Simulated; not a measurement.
Nb2C:
```cif
data_CNb2
_chemical_formula_sum 'Nb2 C1'
_space_group_name_H-M_alt 'P-3m1'
_space_group_IT_number 164
_space_group_name_Hall '-P 3 2"'
_cell_length_a 3.13764
_cell_length_b 3.13764
_cell_length_c 4.98827
_cell_angle_alpha 90.000
_cell_angle_beta 90.000
_cell_angle_gamma 120.000
loop_
_atom_site_label
_atom_site_type_symbol
_atom_site_symmetry_multiplicity
_atom_site_Wyckoff_symbol
_atom_site_fract_x
_atom_site_fract_y
_atom_site_fract_z
_atom_site_occupancy
Nb1 Nb 2 d 0.33333 0.66667 0.24964 1
C1 C 1 a 0.00000 0.00000 0.00000 1
```

Relaxed with PBE.

**Question.** Tabulate the valence density and the electron localisation function along the shortest Nb–Nb contact (3.08 Å), plane-wave PAW PBE.

**Answer.** 

```csv
distance from Nb (Å),density (e/Å³),ELF
0.31,5.21,0.53
0.46,4.72,0.74
0.62,3.26,0.76
0.77,1.77,0.63
0.92,0.84,0.34
1.08,0.43,0.16
1.23,0.30,0.14
1.39,0.25,0.19
1.54,0.24,0.22
1.69,0.25,0.19
1.85,0.30,0.14
2.00,0.43,0.16
2.16,0.84,0.34
2.31,1.77,0.63
2.46,3.26,0.76
2.62,4.72,0.74
2.77,5.21,0.53
```

The density is the valence pseudo-density with augmentation charge, so density and ELF within about 1 Å of a nucleus are not all-electron values.

The first step of the workflow began from a Materials Project structure, measured or hypothetical; the Crystallography Open Database copy checked does not list it. Its standing as an ambient phase is unchecked. The PBE relaxation kept the symmetry of its start; of distortions, only those at the zone centre were tested. The run is not spin-polarised.

Potentials: the later of the program's two PAW sets.
